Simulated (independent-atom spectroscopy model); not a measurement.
Angle-resolved photoemission from 0.63 nm Be on SiC

Calculated: angle-resolved photoelectron peak ratio of a uniform film on a substrate, with effective attenuation lengths from TPP-2M inelastic mean free paths (nominal band gaps) corrected for elastic scattering by the single-scattering albedo, Dirac-Hartree-Slater cross sections, magic-angle geometry in the dipole approximation. Angles are from the surface normal. Film Be (1.78 g/cm³) on SiC (3.21 g/cm³), photon energy 1253.6 eV, peaks Be 1s (film) and C 1s (substrate).

Attenuation lengths: 2.64 nm for the film peak in the film, 2.31 nm for the substrate peak in the film and 1.93 nm in the substrate.

The ratio is R = R∞·[1 − exp(−d/(L_f cos θ))]/exp(−d/(L_s cos θ)), with L_f and L_s the first two lengths and R∞ = 0.6789 the ratio of the bulk signals, which holds the third.

```
emission angle (°)  film/substrate ratio
                 0                 0.189
                10                 0.192
                20                 0.203
                30                 0.224
                40                 0.259
                45                 0.285
                50                 0.321
                55                 0.371
```
